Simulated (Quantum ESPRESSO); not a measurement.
## BaClF: field gradients at the nuclei

```
CELL_PARAMETERS angstrom
      4.41580     0.00000     0.00000
      0.00000     4.41580     0.00000
      0.00000     0.00000     7.24800
ATOMIC_POSITIONS crystal
  Cl 0.50000 0.00000 0.64694
  Cl 0.00000 0.50000 0.35306
  F  0.00000 0.00000 0.00000
  F  0.50000 0.50000 0.00000
  Ba 0.50000 0.00000 0.20639
  Ba 0.00000 0.50000 0.79361
```
The cell was made here from an entry of the Crystallography Open Database (unchecked): atoms relaxed with PBE in the measured cell (PBE without dispersion, pw.x of a modified build of Quantum ESPRESSO, symmetry kept).  Stability against distortions was not tested.

Computed: field gradients by PBE PAW (JTH datasets; density from pw.x of Quantum ESPRESSO, gradients reconstructed from it by a script), 25 Ha, k-mesh 5×5×3 through Γ.

| site | site symmetry | Vzz (10²¹ V/m²) | η_Q | ∣C_Q∣ (MHz) |
|---|---|---|---|---|
| Cl (atoms 1, 2) | 4mm | -1.28 | 0.00 | 2.53 (³⁵Cl) |
| F (atoms 3, 4) | -4m2 | 0.25 | 0.00 | – |
| Ba (atoms 5, 6) | 4mm | -0.30 | 0.00 | 1.80 (¹³⁷Ba) |

Quadrupole moments taken as inputs (sizes, barn, from the tables of PySCF and pymatgen): ³⁵Cl 0.0817, ¹³⁷Ba 0.245.

Principal values are ordered |Vxx| ≤ |Vyy| ≤ |Vzz|, η = (Vxx − Vyy)/Vzz, and C_Q = eQVzz/h is given by its size. Cores are frozen. Against all-electron runs on small test molecules, this scheme's |Vzz| missed by −3 to −9 % on Cl, −6 to +4 % (−29 % in KF) on F. Ba had no test against all-electron runs. Spin–orbit coupling is left out, a limit on Ba.
